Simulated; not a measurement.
Rb$_{2}$PtCl$_{6}$:
```xyz
9
Lattice="0.0000 5.0740 5.0740 5.0740 0.0000 5.0740 5.0740 5.0740 0.0000" Properties=species:S:1:pos:R:3 pbc="T T T"
Rb     2.5370     2.5370     2.5370
Rb     7.6110     7.6110     7.6110
Pt     0.0000     0.0000     0.0000
Cl     5.0740     7.8261     5.0740
Cl     5.0740     2.3220     5.0740
Cl     2.3220     5.0740     5.0740
Cl     7.8261     5.0740     5.0740
Cl     5.0740     5.0740     7.8261
Cl     5.0740     5.0740     2.3220
```

Relaxed with HSE06. Special points in fractions of this cell's reciprocal vectors: Γ (0.000, 0.000, 0.000); X (0.500, 0.000, 0.500); U (0.625, 0.250, 0.625); K (0.375, 0.375, 0.750); L (0.500, 0.500, 0.500); W (0.500, 0.250, 0.750).

Task: List the band energies nearest the valence-band maximum at these points for DFT-HSE06 with PAW potentials.

Result: In eV from the valence-band maximum; about four levels below and three above (degenerate sets whole), none deeper than 8.9 eV; points with the same levels are listed once.

| k | below | above |
|---|---|---|
| Γ | -0.42 -0.42 -0.42 -0.42 -0.42 -0.42 -0.06 -0.06 -0.06 | 4.31 4.31 6.98 |
| X | -0.59 -0.08 0.00 0.00 | 3.44 4.30 8.94 |
| U | -0.36 -0.19 -0.05 -0.04 | 3.63 4.16 9.15 |
| L | -0.37 -0.27 -0.21 -0.21 | 4.03 4.03 8.58 |
| W | -0.33 -0.33 -0.18 -0.18 0.00 | 3.66 4.11 9.44 9.44 9.44 |

Space group Fm-3m. The workflow started from a Materials Project entry (that database holds measured and hypothetical structures alike); the Crystallography Open Database files this formula in space group No. 225, but the cells were not matched. Its standing as an ambient phase is unchecked. The cell was relaxed with HSE06 under the symmetry of its start; its stability against distortions is not shown here. The run is not spin-polarised. The hybrid was solved on a coarse mesh, the path and, where they were found, the r²SCAN edge points; its band edges are the extreme levels among these. Spin–orbit coupling is left out wherever it is not named.

Potentials: the later of the program's two PAW sets.
